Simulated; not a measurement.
A structure of AlN relaxed with PBEsol (plane waves to 420 eV, PAW, scalar-relativistic); single points at other levels follow on the same geometry (PAW; HSE06 at 420 eV on a 10×10×10 k-mesh; no spin-orbit coupling). Space group Fm-3m (No. 225).

```
CELL_PARAMETERS angstrom
      0.00000     2.02260     2.02260
      2.02260     0.00000     2.02260
      2.02260     2.02260     0.00000
ATOMIC_POSITIONS crystal
  Al 0.50000 0.50000 0.50000
  N  0.00000 0.00000 0.00000
```

```csv
level,gap (eV),kind,conduction minimum
PBEsol,4.55,indirect,X
HSE06,___,–,___
```

Task: Some entries are withheld; supply them.

Result: 
- HSE06, gap (eV): 6.02
- HSE06, conduction minimum: X

HSE06 gaps come from a coarse mesh plus a few chosen points, so they may be too large. No spin polarisation in the result.

It was reached from a disturbed copy of a Fm-3m (No. 225) cell (rock salt type), against which it lies under 1 meV/atom.

The relaxed structure has the type that AlN is known to take under pressure; here it was relaxed at zero pressure, from a generated start.
